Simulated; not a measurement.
**Is this K4BeCl3 stable against decomposition?**

All numbers below come from DFT PBE, scalar-relativistic, plane waves, PAW. Settings: cutoff 420 eV, Γ-centred meshes spaced at most about 0.3 Å⁻¹, and about 0.25 Å⁻¹ or finer for metals (2π included), Gaussian smearing. No spin polarisation.

Formation energies are uncorrected and refer to the elements' standard structures at the same level (Cl₂ as a molecule).

All energies are static (0 K, no zero-point motion). In K4BeCl3 Im-3m an odd number of electrons in the primitive cell allows no gap without spin; a larger cell or a magnetic state could open one. A magnetic state wasn't ruled out in cells without spin, among them K4BeCl3 Im-3m.

The competitors are the elements and 3 reference phases of this chemical system (from databases or known types: BeCl2, K2BeCl4, KCl), relaxed at the same level; other known phases may be missing.

The candidate was reached from: random cell.

```
K Be Cl
1.0
    -3.91315    3.91315    3.91315
     3.91315   -3.91315    3.91315
     3.91315    3.91315   -3.91315
K Be Cl
4 1 3
Direct
  0.50000 0.50000 0.50000
  0.00000 0.00000 0.50000
  0.00000 0.50000 0.00000
  0.50000 0.00000 0.00000
  0.00000 0.00000 0.00000
  0.00000 0.50000 0.50000
  0.50000 0.00000 0.50000
  0.50000 0.50000 0.00000
```

Question: Is it stable, and against what?

Answer: Not stable. Its formation energy is -1.004 eV/atom. The lowest competing mixture at this composition is this:

```
phase      space group   source  share of atoms  ΔE_f (eV/atom)
    K                -  element          0.1250         -0.0013
   Be                -  element          0.1250           0.000
  KCl  Fm-3m (No. 225)      COD          0.7500          -1.999
```

The lowest database cell of K (-0.0013) lies slightly below the reference, hence the non-zero entry.

The mixture lies at -1.499 eV/atom, and the candidate lies 0.50 eV/atom above it. The candidate matches no cell in the subsets of the Crystallography Open Database and the Materials Project at hand. The margin is far too high for a likely synthesis.
